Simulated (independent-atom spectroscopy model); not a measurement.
**Ce₅Ge₃C: ion backscattering**

Material: Ce₅Ge₃C, density 7.07 g/cm³ (from a DFT-relaxed cell). Calculated for a thin film: kinematic factor at the mean atomic weight, Rutherford cross section in the laboratory frame with L'Ecuyer screening, area = atoms × cross section. Energy loss, isotope splitting and nuclear resonances are left out, resolution is ideal, and atoms about as light as the ion give no peak.

Input settings:

```yaml
task: "rbs"
elements: ["Ce", "Ge", "C"]
counts: [5, 3, 1]
density: 7.07   # g/cm^3
ion: "He"
ion_energy: 2.0   # MeV
scattering_angle: 170   # deg
```

Conditions: 2 MeV ⁴He ions, scattering angle 170°.

```
energy (keV)  assignment  relative intensity  kinematic factor  cross section (b/sr)
         505           C                0.17            0.2526                0.0375
        1607          Ge                18.3            0.8033                  1.33
        1786          Ce               100.0            0.8928                  4.37
```
